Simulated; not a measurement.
AlN:
```xyz
2
Lattice="0.0000 2.0223 2.0223 2.0223 0.0000 2.0223 2.0223 2.0223 0.0000" Properties=species:S:1:pos:R:3 pbc="T T T"
Al     0.0000     0.0000     0.0000
N      2.0223     2.0223     2.0223
```

Relaxed with PBEsol.

**Question.** Decompose the optical modes at the zone centre into irreducible representations, and say which are infrared and Raman allowed.

**Answer.** Point group m-3m: Γ_opt = T1u. Infrared: T1u. Raman: none.

**Question.** Assign frequencies (DFPT, the unnamed program at the PBEsol level (PAW); without the LO–TO term).

**Answer.** T1u 463 cm⁻¹.

Space group Fm-3m (rock salt). This is a known high-pressure phase of the composition, computed here at zero pressure and temperature. The cell was relaxed with PBEsol under the symmetry of its start; whether a distortion lowers the energy is not shown. The volume moved by -16 % from the start of the relaxation.

Potentials: the earlier of the program's two PAW sets. The files were generated under PBE; for other functionals the program regenerates the frozen cores, and for LDA and PBEsol the local potential too.
